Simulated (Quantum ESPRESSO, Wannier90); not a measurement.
**TaS2 monolayer: Wannier90 run**

Materials Project entry mp-10014; symmetrised, unrelaxed at this level. Level: PBEsol, no spin polarisation, no spin-orbit coupling; pw.x of Quantum ESPRESSO at 47 Ry with PseudoDojo potentials, 12×12×1 k-points, Wannier90. Density: 12×12×1 mesh, cold smearing 0.01 Ry. The layer is cut from the bulk entry, unrelaxed, and repeats every 17.1 Å along c. Spin-orbit coupling is left out although heavy elements are present.

Input w.win:

```
num_bands = 21
num_wann = 11
exclude_bands = 1-6
num_iter = 0
conv_tol = 1.0e-7
conv_window = 4
dis_num_iter = 1000
dis_conv_tol = 1.0e-7
dis_froz_max = 0.94
write_hr = true
write_u_matrices = true
begin projections
Ta: d
S: p
end projections
begin unit_cell_cart
ang
    3.3376302735    0.0000000000    0.0000000000
   -1.6688151367    2.8904726053    0.0000000000
    0.0000000000    0.0000000000   17.1014286430
end unit_cell_cart
begin atoms_frac
Ta  -0.3333333333  0.3333333333 -0.0000440362
S    0.0000000000  0.0000000000 -0.0906774723
S    0.0000000000  0.0000000000  0.0906774723
end atoms_frac
mp_grid = 12 12 1
begin kpoints
0.0000000000 0.0000000000 0.0000000000
0.0000000000 0.0833333333 0.0000000000
0.0000000000 0.1666666667 0.0000000000
... (141 more lines: the 12x12x1 mesh through Gamma)
end kpoints
```

On the energy scale of pw.x, whose zero is arbitrary, the Fermi level lies at -0.56 eV. Lines of w_hr.dat (R1 R2 R3 m n Re Im, eV) for R = 0 and one of the shortest lattice vectors, rounded to 0.01 eV, lines under 0.02 eV left out; orbitals in order: Ta1 dz2, Ta1 dxz, Ta1 dyz, Ta1 dx2-y2, Ta1 dxy, S2 pz, S2 px, S2 py, S3 pz, S3 px, S3 py.

```
    0    0    0    1    1     0.44     0.00
    0    0    0    6    1     0.73     0.00
    0    0    0    7    1     0.56     0.00
    0    0    0    8    1    -0.32     0.00
    0    0    0    9    1    -0.73     0.00
    0    0    0   10    1     0.56     0.00
    0    0    0   11    1    -0.32     0.00
    0    0    0    2    2     1.58     0.00
    0    0    0    6    2     0.86     0.00
    0    0    0    7    2    -1.10     0.00
    0    0    0    8    2     1.00     0.00
    0    0    0    9    2     0.86     0.00
    0    0    0   10    2     1.10     0.00
    0    0    0   11    2    -1.00     0.00
    0    0    0    3    3     1.58     0.00
    0    0    0    6    3    -0.49     0.00
    0    0    0    7    3     1.00     0.00
    0    0    0    8    3     0.06     0.00
    0    0    0    9    3    -0.50     0.00
    0    0    0   10    3    -1.00     0.00
    0    0    0   11    3    -0.06     0.00
    0    0    0    4    4     0.49     0.00
    0    0    0    6    4    -0.37     0.00
    0    0    0    7    4    -0.23     0.00
    0    0    0    8    4    -0.98     0.00
    0    0    0    9    4     0.37     0.00
    0    0    0   10    4    -0.23     0.00
    0    0    0   11    4    -0.98     0.00
    0    0    0    5    5     0.49     0.00
    0    0    0    6    5     0.64     0.00
    0    0    0    7    5    -0.71     0.00
    0    0    0    8    5    -0.23     0.00
    0    0    0    9    5    -0.64     0.00
    0    0    0   10    5    -0.71     0.00
    0    0    0   11    5    -0.23     0.00
    0    0    0    1    6     0.73     0.00
    0    0    0    2    6     0.86     0.00
    0    0    0    3    6    -0.49     0.00
    0    0    0    4    6    -0.37     0.00
    0    0    0    5    6     0.64     0.00
    0    0    0    6    6    -2.18     0.00
    0    0    0    9    6     1.13     0.00
    0    0    0    1    7     0.56     0.00
    0    0    0    2    7    -1.10     0.00
    0    0    0    3    7     1.00     0.00
    0    0    0    4    7    -0.23     0.00
    0    0    0    5    7    -0.71     0.00
    0    0    0    7    7    -2.12     0.00
    0    0    0   10    7    -0.49     0.00
    0    0    0    1    8    -0.32     0.00
    0    0    0    2    8     1.00     0.00
    0    0    0    3    8     0.06     0.00
    0    0    0    4    8    -0.98     0.00
    0    0    0    5    8    -0.23     0.00
    0    0    0    8    8    -2.12     0.00
    0    0    0   11    8    -0.49     0.00
    0    0    0    1    9    -0.73     0.00
    0    0    0    2    9     0.86     0.00
    0    0    0    3    9    -0.50     0.00
    0    0    0    4    9     0.37     0.00
    0    0    0    5    9    -0.64     0.00
    0    0    0    6    9     1.13     0.00
    0    0    0    9    9    -2.17     0.00
    0    0    0    1   10     0.56     0.00
    0    0    0    2   10     1.10     0.00
    0    0    0    3   10    -1.00     0.00
    0    0    0    4   10    -0.23     0.00
    0    0    0    5   10    -0.71     0.00
    0    0    0    7   10    -0.49     0.00
    0    0    0   10   10    -2.11     0.00
    0    0    0    1   11    -0.32     0.00
    0    0    0    2   11    -1.00     0.00
    0    0    0    3   11    -0.06     0.00
    0    0    0    4   11    -0.98     0.00
    0    0    0    5   11    -0.23     0.00
    0    0    0    8   11    -0.49     0.00
    0    0    0   11   11    -2.11     0.00
   -1   -1    0    1    1    -0.30     0.00
   -1   -1    0    4    1    -0.39     0.00
   -1   -1    0    5    1     0.36     0.00
   -1   -1    0    6    1     0.08     0.00
   -1   -1    0    7    1    -0.09     0.00
   -1   -1    0    8    1    -0.05     0.00
   -1   -1    0    9    1    -0.08     0.00
   -1   -1    0   10    1    -0.09     0.00
   -1   -1    0   11    1    -0.05     0.00
   -1   -1    0    2    2    -0.05     0.00
   -1   -1    0    3    2     0.19     0.00
   -1   -1    0    8    2     0.02     0.00
   -1   -1    0    2    3    -0.38     0.00
   -1   -1    0    3    3    -0.17     0.00
   -1   -1    0    7    3     0.02     0.00
   -1   -1    0    1    4    -0.12     0.00
   -1   -1    0    4    4     0.07     0.00
   -1   -1    0    5    4     0.16     0.00
   -1   -1    0    6    4    -0.10     0.00
   -1   -1    0    7    4     0.09     0.00
   -1   -1    0    8    4     0.06     0.00
   -1   -1    0    9    4     0.10     0.00
   -1   -1    0   10    4     0.09     0.00
   -1   -1    0   11    4     0.06     0.00
   -1   -1    0    1    5     0.52     0.00
   -1   -1    0    4    5     0.73     0.00
   -1   -1    0    5    5    -0.44     0.00
   -1   -1    0    6    5    -0.17     0.00
   -1   -1    0    7    5     0.16     0.00
   -1   -1    0    8    5     0.09     0.00
   -1   -1    0    9    5     0.17     0.00
   -1   -1    0   10    5     0.16     0.00
   -1   -1    0   11    5     0.09     0.00
   -1   -1    0    1    6     0.08     0.00
   -1   -1    0    4    6     0.19     0.00
   -1   -1    0    6    6    -0.18     0.00
   -1   -1    0    8    6     0.10     0.00
   -1   -1    0   10    6     0.13     0.00
   -1   -1    0   11    6     0.10     0.00
   -1   -1    0    2    7    -0.03     0.00
   -1   -1    0    6    7    -0.09     0.00
   -1   -1    0    7    7     0.13     0.00
   -1   -1    0    8    7     0.51     0.00
   -1   -1    0    9    7     0.02     0.00
   -1   -1    0   10    7     0.13     0.00
   -1   -1    0   11    7    -0.06     0.00
   -1   -1    0    1    8     0.10     0.00
   -1   -1    0    4    8     0.21     0.00
   -1   -1    0    6    8    -0.05     0.00
   -1   -1    0    7    8     0.28     0.00
   -1   -1    0    8    8     0.58     0.00
   -1   -1    0    9    8     0.16     0.00
   -1   -1    0   11    8     0.09     0.00
   -1   -1    0    1    9    -0.08     0.00
   -1   -1    0    4    9    -0.19     0.00
   -1   -1    0    7    9    -0.13     0.00
   -1   -1    0    8    9    -0.10     0.00
   -1   -1    0    9    9    -0.18     0.00
   -1   -1    0   11    9    -0.10     0.00
   -1   -1    0    2   10     0.03     0.00
   -1   -1    0    6   10    -0.02     0.00
   -1   -1    0    7   10     0.13     0.00
   -1   -1    0    8   10    -0.06     0.00
   -1   -1    0    9   10     0.09     0.00
   -1   -1    0   10   10     0.13     0.00
   -1   -1    0   11   10     0.51     0.00
   -1   -1    0    1   11     0.10     0.00
   -1   -1    0    4   11     0.21     0.00
   -1   -1    0    6   11    -0.16     0.00
   -1   -1    0    8   11     0.09     0.00
   -1   -1    0    9   11     0.05     0.00
   -1   -1    0   10   11     0.28     0.00
   -1   -1    0   11   11     0.58     0.00
```
